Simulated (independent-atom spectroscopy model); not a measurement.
Simulated: specular X-ray reflectivity by Parratt recursion with Névot-Croce roughness and Henke factors; no beam divergence or background; θ is the grazing angle of incidence, not 2θ. Photon energy 17479.3 eV (λ = 0.7093 Å).

**Question.** A film of W lies on Si (density 2.33 g/cm³, roughness 0.74 nm). What thickness, density and surface roughness give this curve?

```
θ (°)  log₁₀ R
 0.09    -0.03
 0.13    -0.05
 0.17    -0.08
 0.21    -0.13
 0.25    -0.32
 0.29    -1.24
 0.33    -1.32
 0.37    -1.40
 0.41    -2.23
 0.45    -2.33
 0.49    -2.08
 0.53    -2.39
 0.57    -3.12
 0.61    -2.91
 0.65    -2.79
 0.69    -3.07
 0.73    -3.57
 0.77    -3.49
 0.81    -3.41
 0.85    -3.61
 0.89    -3.95
 0.93    -4.01
 0.97    -3.97
 1.01    -4.11
 1.05    -4.35
 1.09    -4.46
 1.13    -4.49
 1.17    -4.60
 1.21    -4.77
 1.25    -4.90
 1.29    -4.97
 1.33    -5.07
 1.37    -5.21
 1.41    -5.33
 1.45    -5.44
 1.49    -5.54
 1.53    -5.66
 1.57    -5.78
 1.61    -5.90
 1.65    -6.01
 1.69    -6.13
 1.73    -6.25
 1.77    -6.37
 1.81    -6.49
 1.85    -6.61
 1.89    -6.73
 1.93    -6.86
 1.97    -6.98
 2.01    -7.11
 2.05    -7.23
 2.09    -7.36
 2.13    -7.49
 2.17    -7.62
 2.21    -7.75
 2.25    -7.89
 2.29    -8.02
 2.33    -8.15
 2.37    -8.29
 2.41    -8.43
 2.45    -8.57
```

**Answer.** The curve was made with thickness 11.7 nm, density 17.26 g/cm³ and roughness 0.37 nm. In a fit the fringe spacing fixes the thickness, the fringe contrast, and the critical angle where the film's is the higher one, the density, and the decay at high angle the roughness. Three successive clear minima on this grid, from 0.57° to 0.93°, give λ/(2Δsin θ) ≈ 11 nm without a refraction correction.
